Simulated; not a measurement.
The relaxed structure here is a generated cell of WC: the first start was made by placing the elements on the sites of a structure type, and the end was not matched to a known phase here, so it may be hypothetical. Known forms of WC include space group No. 187.

The end point of a relaxation of WC. The numbers are results of r2SCAN (plane waves to 500 eV, PAW, scalar-relativistic), not measurements.

```
CELL_PARAMETERS angstrom
      2.71525     0.00000     0.00000
      0.00000     2.71525     0.00000
      0.00000     0.00000     2.71525
ATOMIC_POSITIONS crystal
  W  0.50000 0.50000 0.50000
  C  0.00000 0.00000 0.00000
```

Question: Determine the symmetry and give the standard cell with its independent sites.

Answer: Space group Pm-3m (No. 221); a = b = c = 2.7152 Å, α = β = γ = 90.00°

```json
[
 {"atom": "W", "site": "1b", "symmetry": "m-3m", "x": "0.5000", "y": "0.5000", "z": "0.5000"},
 {"atom": "C", "site": "1a", "symmetry": "m-3m", "x": "0.0000", "y": "0.0000", "z": "0.0000"}
]
```

This is the CsCl type.

Question: Give the shortest distances between elements (the closest pairs, up to four, under 3.6 Å).

Answer: C–W 2.35 Å; W–W 2.72 Å; C–C 2.72 Å.

```yaml
volume_per_atom: 10.01 Å³
band_gap: zero (metallic)
Density of states at the Fermi level: about 0.30 states/eV/atom (0.05 eV Fermi–Dirac broadening, 17×17×17 k-mesh)
```

No spin polarisation in the result.

The run could not lower the symmetry of its start; a shaken copy of this end point relaxes with r2SCAN to P-6m2 (No. 187), 0.97 eV/atom lower.
